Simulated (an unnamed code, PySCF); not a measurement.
**Data sheet of H2Sb (SMILES [SbH2], multiplicity 2)**

| quantity | value | level | conditions |
|---|---|---|---|
| dipole moment | 0.31 D | M06-2X/def2-TZVPD, PySCF | [1] |
| dipole moment | 0.39 D | PBE/def2-TZVPD, PySCF | [2] |
| dipole moment | 0.35 D | PBE/def2-TZVPD, PySCF | [1] |
| dipole moment | 0.29 D | r2SCAN/def2-TZVPD, PySCF | [1] |
| mean static polarisability | 46.4 bohr³ | M06-2X/def2-TZVPD, PySCF | [1] |
| mean static polarisability | 48.4 bohr³ | PBE/def2-TZVPD, PySCF | [1] |
| mean static polarisability | 48.6 bohr³ | PBE/def2-TZVPD, PySCF | [2] |
| mean static polarisability | 46.9 bohr³ | r2SCAN/def2-TZVPD, PySCF | [1] |
| atomisation energy | 124.9 kcal/mol | CCSD(T)/CBS(def2-TZVPP,def2-QZVPP) + [CCSDT(Q) - CCSD(T)]/def2-QZVPP + [CCSDTQ - CCSDT(Q)]/def2-SVP, the unnamed code | [3] |
| atomisation energy De | 124.5 kcal/mol | CCSD(T)/CBS(def2-TZVPPD,def2-QZVPPD), the unnamed code | [4] |
| vertical electron affinity (to the singlet; negative means unbound) | 1.32 eV | CCSD(T)/CBS(def2-TZVPPD,def2-QZVPPD), the unnamed code | [4] |

[1] gas phase, geometry B3LYP-D3(BJ)/def2-TZVPD. [2] gas phase, geometry PBE-D3(BJ)/def2-TZVPD. [3] electronic, to ground-state atoms. No spin-orbit coupling. [4] geometry B3LYP-D3(BJ)/def2-TZVP (unnamed code). Frozen core, no spin-orbit coupling.

Read each number with its level of theory.
